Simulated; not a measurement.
ZnS:
```
CELL_PARAMETERS angstrom
      1.87022     1.07977     9.20107
     -1.87022     1.07977     9.20107
      0.00000    -2.15954     9.20107
ATOMIC_POSITIONS crystal
  Zn 0.00000 0.00000 0.00000
  Zn 0.77766 0.77766 0.77766
  Zn 0.55540 0.55540 0.55540
  S  0.91677 0.91677 0.91677
  S  0.47219 0.47219 0.47219
  S  0.69463 0.69463 0.69463
```

Relaxed with LDA. Special points in fractions of this cell's reciprocal vectors: Γ (0.000, 0.000, 0.000); T (0.500, 0.500, 0.500); H2 (0.824, 0.176, 0.500); H0 (0.500, -0.176, 0.176); L (0.500, 0.000, 0.000); S0 (0.338, -0.338, 0.000); S2 (0.662, 0.000, 0.338); F (0.500, 0.000, 0.500).

Q: List the band energies nearest the valence-band maximum at these points for LDA (plane waves, PAW).

A: In eV from the valence-band maximum; about four levels below and three above (degenerate sets whole), none deeper than 8.9 eV; points with the same levels are listed once.

| k | below | above |
|---|---|---|
| Γ | -0.76 -0.76 -0.76 -0.76 -0.07 0.00 0.00 | 2.17 3.22 3.37 |
| T | -0.28 -0.28 -0.27 -0.27 | 3.06 3.28 3.44 |
| H2 | -2.72 -2.45 -1.88 -1.59 | 4.19 4.53 5.34 |
| L | -2.15 -2.13 -1.46 -0.98 | 3.09 3.68 3.87 |
| S0 | -2.76 -2.34 -1.96 -1.59 | 4.14 4.78 4.88 |
| F | -2.09 -1.41 -1.41 -1.40 | 3.12 3.38 4.12 |

Space group R3m. The workflow started from a Materials Project entry (that database holds measured and hypothetical structures alike); the Crystallography Open Database files this formula in space group No. 160, but the cells were not matched. It is not the phase usual at ambient conditions (space group No. 186, 216). The cell was relaxed with LDA under the symmetry of its start; of distortions, only those at the zone centre were tested.

Potentials: the later of the program's two PAW sets.
